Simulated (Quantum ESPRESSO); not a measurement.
SnPbF$_{4}$, space group P4/nmm (No. 129):

```xyz
12
Lattice="4.3685 0.0000 0.0000 0.0000 4.3685 0.0000 0.0000 0.0000 11.0854" Properties=species:S:1:pos:R:3 pbc="T T T"
Sn     0.0000     2.1842     1.5834
Sn     2.1842     0.0000     9.5019
Pb     0.0000     2.1842     6.8610
Pb     2.1842     0.0000     4.2244
F      0.0000     2.1842     3.7052
F      2.1842     0.0000     7.3802
F      2.1842     2.1842     5.5427
F      0.0000     0.0000     5.5427
F      0.0000     0.0000     2.2326
F      2.1842     2.1842     2.2326
F      2.1842     2.1842     8.8528
F      0.0000     0.0000     8.8528
```
The cell comes from the Materials Project (a computed structure). It is SnPbF4 in P4/nmm; whether this form has been observed was not checked. Stability against distortions was not tested. Forces on the atoms reach 0.16 eV/Å at this level.

```json
[
 {"site": "Sn", "Wyckoff letter": "c", "site symmetry": "4mm"},
 {"site": "Pb", "Wyckoff letter": "c", "site symmetry": "4mm"},
 {"site": "F1", "Wyckoff letter": "c", "site symmetry": "4mm"},
 {"site": "F2", "Wyckoff letter": "b", "site symmetry": "-4m2"},
 {"site": "F3", "Wyckoff letter": "f", "site symmetry": "2mm"}
]
```

Cores are frozen. Against all-electron runs on small test molecules, this scheme's |Vzz| missed by −6 to +4 % (−29 % in KF) on F. Sn, Pb had no test against all-electron runs. Spin–orbit coupling is left out, a limit on Sn, Pb.

Problem. Where does symmetry force the field gradient to vanish or to be axial, and what does PBE PAW (JTH datasets; density from pw.x of a modified build of Quantum ESPRESSO, gradients reconstructed from it by a script) give?

Solution. 
```json
[
 {"site": "Sn", "by symmetry": "axial, η = 0 (an axis of order 3 or more)", "Vzz (a.u.)": "-1.982", "η_Q": "0.00"},
 {"site": "Pb", "by symmetry": "axial, η = 0 (an axis of order 3 or more)", "Vzz (a.u.)": "0.135", "η_Q": "0.00"},
 {"site": "F1", "by symmetry": "axial, η = 0 (an axis of order 3 or more)", "Vzz (a.u.)": "0.849", "η_Q": "0.00"},
 {"site": "F2", "by symmetry": "axial, η = 0 (an axis of order 3 or more)", "Vzz (a.u.)": "-0.195", "η_Q": "0.00"},
 {"site": "F3", "by symmetry": "η is free", "Vzz (a.u.)": "0.641", "η_Q": "0.18"}
]
```
